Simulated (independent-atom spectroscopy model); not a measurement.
## X-ray reflectivity of ZnSe / SiC

Model calculation of the specular X-ray reflectivity by Parratt recursion with Névot-Croce roughness and Henke factors; no beam divergence or background; θ is the grazing angle of incidence, not 2θ. Photon energy 17479.3 eV; layers from the top.

```csv
layer,density (g/cm³),thickness (nm),roughness of its top (nm)
ZnSe,5.13,10,0.74
SiC,3.21,substrate,0.91
```

(θ (°), log₁₀ R): (0.100, -0.05), (0.150, -0.55), (0.200, -1.42), (0.250, -2.44), (0.300, -2.49), (0.350, -2.74), (0.400, -3.34), (0.450, -3.78), (0.500, -3.78), (0.550, -4.04), (0.600, -4.55), (0.650, -4.88), (0.700, -4.95), (0.750, -5.23), (0.800, -5.68), (0.850, -5.99), (0.900, -6.15), (0.950, -6.45), (1.000, -6.87), (1.050, -7.20), (1.100, -7.44), (1.150, -7.77), (1.200, -8.17), (1.250, -8.52), (1.300, -8.84)

The reflectivity stays below one half from 0.15° on. Away from its ends the grid shows no minima deeper than 0.02 in log₁₀ R, and log₁₀ R is -8.8 at 1.3°.
